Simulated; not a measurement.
# Computed properties of SiMo$_{2}$C

SiMo2C:
```yaml
crystal:
  lattice:
    - [3.07073, 0.00000, 0.00000]
    - [-1.53536, 2.65933, 0.00000]
    - [0.00000, 0.00000, 12.33595]
  atoms:
    - { symbol: Si, position: [0.66667, 0.33333, 0.25000] }
    - { symbol: Si, position: [0.33333, 0.66667, 0.75000] }
    - { symbol: Mo, position: [0.66667, 0.33333, 0.90689] }
    - { symbol: Mo, position: [0.33333, 0.66667, 0.09311] }
    - { symbol: Mo, position: [0.33333, 0.66667, 0.40689] }
    - { symbol: Mo, position: [0.66667, 0.33333, 0.59311] }
    - { symbol: C, position: [0.00000, 0.00000, 0.00000] }
    - { symbol: C, position: [0.00000, 0.00000, 0.50000] }
```

Space group P6_3/mmc (No. 194); conventional cell a = b = 3.071 Å, c = 12.336 Å, α = β = 90.00°, γ = 120.00°.

Method: plane-wave PAW PBEsol. Structure relaxed to zero pressure with the same functional. Other levels are named where they apply.

**Cell and energy**

| Property | Result |
|---|---|
| Volume per atom | 12.59 Å³ |
| Density | 7.65 g/cm³ |
| Formation energy from the elements (no fitted shifts) | -0.20 eV/atom |

**Electronic structure**

| Quantity | Value |
|---|---|
| Electronic character | metallic (no gap) |
| Density of states at the Fermi level | 0.61 states/eV per atom (mean over ±0.08 eV) |
| Gap with spin–orbit coupling | none (metallic) |

**Mechanics**

| Item | Result |
|---|---|
| Bulk modulus (Birch–Murnaghan fit) | 236 GPa |
| Pressure derivative B′ | 3.8 |
| Elastic constants (relaxed ions, GPa) | C11 = 332, C12 = 158, C13 = 209, C33 = 369, C44 = 140 |
| Mechanical stability | stable (all eigenvalues of C positive) |
| Hill bulk and shear moduli | 240 and 99.6 GPa |
| Young's modulus | 263 GPa |
| Poisson's ratio | 0.32 |
| Debye temperature from the elastic constants | 517 K |

The start of the workflow was typed in or built on a structure type; neither database checked (COD, Materials Project) lists it. Its standing as an ambient phase is unchecked. Symmetry was held in the PBEsol relaxation; whether a distortion lowers the energy is not shown. No spin polarisation was allowed. As this level gives no gap, shear constants depend on the k-mesh and smearing (Fermi–Dirac, 0.1 eV here). The references are the lowest solids computed at this level, not always the standard phases. Spin–orbit coupling is left out wherever it is not named.

Potentials: the earlier of the program's two PAW sets. The files were generated under PBE; for other functionals the program regenerates the frozen cores, and for LDA and PBEsol the local potential too.
